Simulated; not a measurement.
With PBE (plane waves, PAW), Nb$_{2}$AlB$_{2}$ in the orthorhombic phase (Cmmm; Al on 2a, Nb on 4j, B on 4i) relaxes to a = 3.151 Å, b = 11.672 Å, c = 3.318 Å. Its formation energy from the elements is -0.55 eV/atom, with no fitted shifts.

Electronic character: metallic (no gap).

The start of the workflow was typed in or built on a structure type; neither database checked (COD, Materials Project) lists it. Whether it is the stable phase at ambient conditions was not checked. Symmetry was held in the PBE relaxation; its stability against distortions is not shown here. No spin polarisation was allowed. The references are the lowest solids computed at this level, not always the standard phases. Spin–orbit coupling is left out wherever it is not named.

Potentials: the earlier of the program's two PAW sets.
